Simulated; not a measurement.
## Is this TiSi6Mo2 structure a true minimum?

The structure comes from a generated guess, relaxed at this level; another structure or a mixture of phases may lie lower.

Method: DFT PBE, scalar-relativistic, plane waves, PAW. Cutoff 420 eV; k points 10×10×10 on the computed 9-atom cell (Γ-centred); Gaussian smearing, width 0.10 eV; no spin polarisation.

The cell below (9 atoms, space group Fmmm (No. 69)) is relaxed within its symmetry.

```cif
data_structure
_symmetry_space_group_name_H-M 'P 1'
_symmetry_Int_Tables_number 1
_cell_length_a 7.8983
_cell_length_b 7.1968
_cell_length_c 4.5871
_cell_angle_alpha 80.891
_cell_angle_beta 64.118
_cell_angle_gamma 34.991
_cell_volume 124.08
loop_
_atom_site_label
_atom_site_type_symbol
_atom_site_fract_x
_atom_site_fract_y
_atom_site_fract_z
_atom_site_occupancy
Ti1 Ti 0.00000 0.00000 0.00000 1
Si1 Si 0.66779 0.33221 0.66779 1
Si2 Si 0.99893 0.66712 0.33288 1
Si3 Si 0.33288 0.00107 0.99893 1
Si4 Si 0.33221 0.66779 0.33221 1
Si5 Si 0.66712 0.99893 0.00107 1
Si6 Si 0.00107 0.33288 0.66712 1
Mo1 Mo 0.33341 0.33341 0.66659 1
Mo2 Mo 0.66659 0.66659 0.33341 1
```

For the test it was strained at random (σ = 1.5 % a component), the atoms were moved at random (σ = 0.15 Å), and all was relaxed again on a coarse 6×6×6 mesh (in the run’s order of axes) with 0.20 eV smearing, with no symmetry imposed.

Q: Does it come back?

A: It returns, within 1 meV/atom of the unmoved cell on that mesh and with the same symmetry when read at 0.1 Å. No instability shows in this cell; modes of other wave vectors, which need another repeat, aren't tested.

Wall times with 9 atoms in the input, where recorded: PBE single point, 18 s; PBE cell relaxation (2 runs), 7.2 to 7.4 min each. They ran on one thread of Intel Xeon Platinum 8259CL (Skylake/Cascade Lake). Launch command: `dft run input.yaml --threads 1 --pin off --max-ram 2560MiB --backend cpu --events-out ev --progress --plain --runs-dir out`. The times give a sense of scale, and aren't a controlled comparison. The hosts were shared, so the times are rough. The program was a development build.
